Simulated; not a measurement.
antifluorite-structured Na2Te

Method: PBEsol, scalar-relativistic; no spin polarisation; PAW, 420 eV, Γ-centred 8×8×8 mesh, 0.05 eV Gaussian smearing; PAW files: the program's generated set soft_2.

```yaml
crystal:
  lattice:
    - [0.00000, 3.62507, 3.62507]
    - [3.62507, 0.00000, 3.62507]
    - [3.62507, 3.62507, 0.00000]
  atoms:
    - { symbol: Na, position: [0.25000, 0.25000, 0.25000] }
    - { symbol: Na, position: [0.75000, 0.75000, 0.75000] }
    - { symbol: Te, position: [0.00000, 0.00000, 0.00000] }
```

The start was a prototype's sites filled with these elements; the Crystallography Open Database holds the compound in this structure.

The cell is relaxed to zero pressure at this level.

The cell has space group Fm-3m (read at 0.01 Å). In it the stress is -0.03, -0.03, -0.03, 0.00, 0.00, 0.00 GPa and the largest force component 0.000 eV/Å. Each change below starts from this cell, without further relaxation. Stress is in GPa, positive in compression, in the order xx, yy, zz, yz, xz, xy; energies are counted from the cell above.

Problem. One atom was moved along a Cartesian axis, and these forces appeared. Which atom, and about how far?
```
atom  Fx (eV/Å)     Fy      Fz
 Na1      0.000  0.000   0.054
 Na2      0.000  0.000  -0.193
 Te3      0.000  0.000   0.138
```

Solution. Atom 2 (Na) is moved by 0.12 Å along z; the energy changes by 11.5 meV per cell.

Problem. A single strain component, atoms carried along, gave the stress -0.02, -0.02, -0.02, 0.00, -0.31, 0.00. Which component, and about how large?

Solution. An engineering strain of 2 % in xz; the energy changes by 1.8 meV per cell.

 Scalar-relativistic only: spin–orbit splittings of the heavy atoms' levels are missing.

Time and hardware: 3 timed runs behind this (PBEsol single point; inputs of 3 atoms) took 1.2 to 1.8 s of wall time each, on 4 threads (processor not recorded). The program was a development build.
